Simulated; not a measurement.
# Zone-centre phonons of Pt3Pb at 3 GPa: input and output

Method: DFT PBEsol, scalar-relativistic, plane waves, PAW.

Launched with:
```bash
dft run input.yaml --threads 1 --pin off --max-ram 3072MiB --backend cpu --events-out ev --progress --plain --runs-dir out
```

Input (bare energies are in eV):
```yaml
crystal:
  lattice:
    - [4.0496036986, 0.0, 0.0]
    - [0.0, 4.0496036986, 0.0]
    - [0.0, 0.0, 4.0496036986]
  atoms:
    - { symbol: Pt, position: [0.0, 0.5, 0.5] }
    - { symbol: Pt, position: [0.5, 0.0, 0.5] }
    - { symbol: Pt, position: [0.5, 0.5, 0.0] }
    - { symbol: Pb, position: [0.0, 0.0, 0.0] }
basis:
  ecutwfc: 420
kpoints:
  mp_grid: { grid: [10, 10, 10] }
hamiltonian:
  xc: pbesol
scf:
  occupations: { method: fermi_dirac, width: 0.15 }
output:
  eigenvalues: true
phonons:
  method: dfpt
  eigenvectors: true
```

The end of the output:
```
--- Phonons (Γ-DFPT): 3 representative perturbations + reference, on 216 of 1000 k-points (Σ response iterations 9) ---
  k mesh reduced under 8 symmetry operations, with k and −k counted as one. Each operation leaves every solved displacement unchanged or reverses it
  ASR residual: 3.619e-4 → 0.000e0 eV/Å²; symmetrization residual: 2.822e-5 eV/Å²
  ASR residual per site (eV/Å²): 3.62e-4 3.62e-4 3.62e-4 1.03e-5
  Γ frequencies (cm⁻¹): 0.00 0.00 0.00 88.73 88.73 88.73 90.34 90.34 90.34 163.26 163.26 163.26
  non-analytic LO–TO correction: not included (Born effective charges unavailable; polar crystals: no LO–TO splitting at Γ)
```

The run took 2.8 min on 1 thread of Intel(R) Xeon(R) Platinum 8488C (Sapphire Rapids), with other jobs on the host, peak memory 1.9 GiB.

In a metal, frequencies and elastic constants depend on the k mesh and the smearing, soft modes and shear constants most. Spin–orbit coupling is left out, which can shift energies with elements as heavy as these.